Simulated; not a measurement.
## Calculated with an electronic-structure code: Sr₂NCl, vacancy hop by nudged elastic band

Run with:

```bash
dft run input.yaml --threads 4 --pin off --max-ram 8192MiB --backend cpu --events-out ev --progress --plain --runs-dir out
```

input.yaml:

```yaml
crystal:
  lattice:
    - [3.93535396, 6.816233, -1.6e-07]
    - [-3.93535396, 6.816233, -1.6e-07]
    - [0.0, -2.2720775, 7.04965905]
  atoms:
    - { symbol: "N", position: [0.24509423, 0.2507531, 0.49461971] }
    - { symbol: Cl, position: [-4.61e-05, -0.00064562, 0.00046359] }
    - { symbol: Sr, position: [0.11167259, 0.11736404, 0.69237724] }
    - { symbol: Sr, position: [0.38228049, 0.38232504, 0.30746785] }
    - { symbol: "N", position: [0.24895747, 0.74906333, 0.49866627] }
    - { symbol: Cl, position: [0.00015147, 0.49943778, -0.00159648] }
    - { symbol: Sr, position: [0.11549325, 0.61395326, 0.69295738] }
    - { symbol: Sr, position: [0.38314618, 0.88420868, 0.30408086] }
    - { symbol: "N", position: [0.74804483, 0.25762131, 0.50309702] }
    - { symbol: Cl, position: [0.49604312, -0.00140129, 0.00525426] }
    - { symbol: Sr, position: [0.6106206, 0.11752366, 0.69097927] }
    - { symbol: Sr, position: [0.88273222, 0.38860511, 0.30153702] }
    - { symbol: Cl, position: [0.4986168, 0.49943266, -0.00033331] }
    - { symbol: Sr, position: [0.61617671, 0.61447076, 0.69185426] }
    - { symbol: Sr, position: [0.88701186, 0.87967588, 0.30745041] }
kpoints:
  mp_grid: { grid: [2, 2, 2] }
magnetization:
  spin_polarized: false
scf:
  occupations: { method: gaussian, width: 0.1 }
hamiltonian:
  pseudopotentials: { kind: paw }
  xc: pbe
basis:
  ecutwfc: 420
neb:
  images: 3
  relax_end_points: true
  climbing: true
  f_tol: 0.1
  max_iterations: 40
  order_check: false
  final_atoms:
    - { symbol: "N", position: [0.24509423, 0.2507531, 0.49461971] }
    - { symbol: Cl, position: [-4.61e-05, -0.00064562, 0.00046359] }
    - { symbol: Sr, position: [0.11167259, 0.11736404, 0.69237724] }
    - { symbol: Sr, position: [0.38228049, 0.38232504, 0.30746785] }
    - { symbol: "N", position: [0.24895747, 0.74906333, 0.49866627] }
    - { symbol: Cl, position: [0.00015147, 0.49943778, -0.00159648] }
    - { symbol: Sr, position: [0.11549325, 0.61395326, 0.69295738] }
    - { symbol: Sr, position: [0.38314618, 0.88420868, 0.30408086] }
    - { symbol: "N", position: [0.75556525, 0.74538999, 0.50163085] }
    - { symbol: Cl, position: [0.49604312, -0.00140129, 0.00525426] }
    - { symbol: Sr, position: [0.6106206, 0.11752366, 0.69097927] }
    - { symbol: Sr, position: [0.88273222, 0.38860511, 0.30153702] }
    - { symbol: Cl, position: [0.4986168, 0.49943266, -0.00033331] }
    - { symbol: Sr, position: [0.61617671, 0.61447076, 0.69185426] }
    - { symbol: Sr, position: [0.88701186, 0.87967588, 0.30745041] }
```

Origin of the cell: a database entry, scaled a little.

The cell is 2×2×1 cells of Sr2NCl with one N taken out; atom 9 (N) hops into the empty site, 3.87 Å away before the end points are relaxed. All atoms were shaken by about 0.02 Å first.

Output (shortened):

```
Warning: neb: disabling space-group detection — the band's intermediate images generally break the endpoint symmetry, so no spatial operation reduces the k-mesh or symmetrises the density, ex […]
Pseudopotentials: kind: paw
Pseudopotential: N, paw, valence charge 5, recommended cutoff 420 eV (normal), N.paw
Pseudopotential: Cl, paw, valence charge 7, recommended cutoff 420 eV (normal), Cl.paw
Pseudopotential: Sr, paw, valence charge 10, recommended cutoff 420 eV (normal), Sr.paw
Functional definition: PBE
  exchange = pbe_x(kappa = kappa, mu = beta*pi^2/3)
  correlation = pbe_c(beta = beta)
parallel-image band execution: 3 concurrent image workers
NEB image 0
Crystal: 15 atoms, lattice volume = 378.204 Å³
Basis set: ecut = 420 eV, 7381 PW (Γ), exchange–correlation on 108×108×100 points (8 copies of the dense FFT grid, shifted against one another)
[… 9 lines left out …]
Initial density: superposition of atomic densities (neutral atoms: chi_scale 0, normalization atom), corrected by the library's trained network
Functional: x = pbe(κ = 0.804, μ = 0.219515), c = pbe(β = 0.066725)
SCF iter   1: F=—  HF=-33843.414036 eV  Δρ=3.77e-3  dr2=8.52e-2
SCF iter   2: F=—  HF=-33843.401960 eV  Δρ=1.31e-3  dr2=8.52e-3  defer=3
SCF iter   3: F=—  HF=-33843.402273 eV  Δρ=5.32e-4  dr2=1.73e-3  defer=3
SCF iter   4: F=—  HF=-33843.402641 eV  Δρ=1.00e-4  dr2=5.06e-5  defer=3
SCF iter   5: F=—  HF=-33843.402781 eV  Δρ=2.92e-5  dr2=4.36e-6  defer=3
SCF iter   6: F=—  HF=-33843.402784 eV  Δρ=6.07e-6  dr2=2.02e-7  defer=3
SCF iter   7: F=-33843.402784 eV  HF=-33843.402784 eV  Δρ=2.11e-6  dr2=3.16e-8
NEB iter   1: max|band force component| = 6.253e0 eV/Å  barrier→ = 6.1637 eV  barrier← = 6.1640 eV  Δτ_max = 0.2000 Å  (52 SCF iters)
NEB iter   2: max|band force component| = 2.658e0 eV/Å  barrier→ = 3.7189 eV  barrier← = 3.7192 eV  Δτ_max = 0.1882 Å  (33 SCF iters)
NEB iter   3: max|band force component| = 6.271e-1 eV/Å  barrier→ = 2.8270 eV  barrier← = 2.8273 eV  Δτ_max = 0.1243 Å  (37 SCF iters)
NEB iter   4: max|band force component| = 5.203e-1 eV/Å  barrier→ = 2.5143 eV  barrier← = 2.5146 eV  Δτ_max = 0.2000 Å  (34 SCF iters)
NEB iter   5: max|band force component| = 4.508e-1 eV/Å  barrier→ = 2.2734 eV  barrier← = 2.2737 eV  CI = image 2  Δτ_max = 0.1043 Å  (32 SCF iters)
NEB iter   6: max|band force component| = 2.286e-1 eV/Å  barrier→ = 2.2286 eV  barrier← = 2.2289 eV  CI = image 2  Δτ_max = 0.0410 Å  (34 SCF iters)
NEB iter   7: max|band force component| = 7.040e-2 eV/Å  barrier→ = 2.2037 eV  barrier← = 2.2040 eV  CI = image 2  Δτ_max = 0.0352 Å  (30 SCF iters)
NEB iter   8: max|band force component| = 5.725e-2 eV/Å  barrier→ = 2.1952 eV  barrier← = 2.1954 eV  CI = image 2  Δτ_max = 0.0332 Å  (9 SCF iters)
NEB iter   9: max|band force component| = 7.789e-2 eV/Å  barrier→ = 2.1925 eV  barrier← = 2.1928 eV  CI = image 2  Δτ_max = 0.0000 Å  (9 SCF iters)
--- NEB band (5 images, 9 band iterations, 270 SCF iterations, 48 more in tests of the images' electronic states and relaxations of end points) ---
  forward barrier  = 2.192531 eV
  backward barrier = 2.192792 eV
  lagrangian_above_aufbau_ev (what the smearing adds, to first order; not taken off the barriers): saddle image -0.043346 eV, end points -0.018021 and -0.017679 eV
  climbing image's point = of an order that was not read
  energies are F+E_penalty+E_count in eV, relative to image 0
  image     s (Å)  Δ vs image 0  max|band force component| (eV/Å)
      0    0.0000      0.000000                                 —
      1    1.2697      1.120450                          7.789e-2
  *   2    2.5398      2.192531                          1.915e-2
      3    3.8097      1.120464                          7.747e-2
      4    5.0794     -0.000262                                 —
```

The converged band:

```
image  path over all atoms (Å)  ΔF (eV)   N x     y  z (Å)
    0                     0.00    0.000  1.96  5.67   3.52
    1                     1.27    1.120  1.53  6.43   3.53
    2                     2.54    2.193  0.98  7.38   3.52
    3                     3.81    1.120  0.43  8.32   3.51
    4                     5.08    0.000  0.00  9.08   3.52
```

Relaxed start, forces in eV/Å:

```xyz
15
Lattice="3.935 6.816 0.000 -3.935 6.816 0.000 0.000 -2.272 7.050" Properties=species:S:1:pos:R:3:forces:R:3 pbc="T T T" image=0
N    -0.007    2.264    3.520    0.000    0.000   -0.001
Cl   -0.007   -0.017   -0.024    0.000   -0.005   -0.001
Sr   -0.006   -0.004    4.912   -0.001   -0.006   -0.002
Sr   -0.007    4.533    2.126    0.000    0.003    0.006
N    -1.974    5.672    3.520   -0.002    0.000   -0.002
Cl   -1.982    3.401   -0.005   -0.005   -0.002   -0.001
Sr   -1.874    3.454    4.911    0.005   -0.006   -0.010
Sr   -2.075    7.891    2.126   -0.004    0.003    0.017
N     1.961    5.672    3.519    0.000    0.001    0.000
Cl    1.967    3.395   -0.001    0.007    0.010   -0.011
Sr    1.860    3.455    4.911   -0.005   -0.010   -0.009
Sr    2.061    7.890    2.127    0.006    0.009    0.013
Cl   -0.005    6.816    0.014   -0.003    0.008   -0.003
Sr   -0.007    6.701    4.912    0.001   -0.017   -0.003
Sr   -0.007   11.460    2.126    0.001    0.014    0.007
```

Highest image (2), forces in eV/Å:

```xyz
15
Lattice="3.935 6.816 0.000 -3.935 6.816 0.000 0.000 -2.272 7.050" Properties=species:S:1:pos:R:3:forces:R:3 pbc="T T T" image=2
N     0.083    2.303    3.586   -0.002    0.001    0.004
Cl    0.121    0.012   -0.294   -0.012   -0.001   -0.019
Sr   -0.396   -0.053    4.610   -0.016   -0.001   -0.009
Sr    0.228    4.870    2.453    0.008    0.008    0.005
N    -2.059    5.631    3.453    0.001   -0.001   -0.004
Cl   -1.898    3.476   -0.170    0.018    0.002    0.010
Sr   -2.205    3.064    4.586   -0.008   -0.008   -0.005
Sr   -1.580    7.987    2.428    0.016    0.001    0.009
N     0.979    7.375    3.519    0.000    0.000    0.000
Cl    1.838    3.378    0.283    0.011    0.002    0.019
Sr    1.613    3.178    5.226    0.015    0.009   -0.004
Sr    2.408    8.163    1.798   -0.015   -0.003   -0.016
Cl   -0.079    6.730    0.158   -0.018   -0.002   -0.010
Sr   -0.449    6.588    5.240    0.016    0.003    0.016
Sr    0.346   11.572    1.813   -0.016   -0.009    0.005
```

Relaxed end, forces in eV/Å:

```xyz
15
Lattice="3.935 6.816 0.000 -3.935 6.816 0.000 0.000 -2.272 7.050" Properties=species:S:1:pos:R:3:forces:R:3 pbc="T T T" image=4
N    -0.002    2.262    3.519    0.000    0.000    0.000
Cl   -0.011   -0.010   -0.006   -0.001    0.000    0.000
Sr    0.099    0.042    4.908    0.000   -0.003    0.002
Sr   -0.103    4.483    2.130    0.000    0.003   -0.002
N    -1.969    5.670    3.519    0.000    0.000    0.000
Cl   -1.969    3.388   -0.024    0.000    0.001   -0.001
Sr   -1.970    3.399    4.914    0.000    0.003    0.001
Sr   -1.969    7.941    2.124    0.000   -0.003   -0.001
N    -0.002    9.078    3.519    0.000    0.000    0.000
Cl    1.966    3.408    0.012    0.000   -0.001    0.002
Sr    1.966    3.285    4.911    0.000    0.005    0.006
Sr    1.966    8.055    2.127    0.000   -0.005   -0.006
Cl    0.007    6.806   -0.006    0.000    0.000    0.000
Sr   -0.103    6.858    4.908    0.000   -0.003    0.002
Sr    0.099   11.299    2.129   -0.001    0.003   -0.002
```

Barrier of this path: 2.19 eV forwards, 2.19 eV backwards, after 9 band iterations.

Caveats: no moments, though an odd count or open d shells may carry them; the k mesh is coarse if the cell is a metal; a small cell with a neutral vacancy and no spin, whose shape can make like sites unlike; the cell is held at a rescaled volume, and strain moves barriers; the hop was drawn among near neighbours and need not be the easiest path; few images and a loose tolerance, and neither the top nor the ends were tested for their order.

It ran for 2.7 min on 4 threads of Arm Neoverse V1, on a shared host, peak memory 1.5 GiB, from the program's own first density.
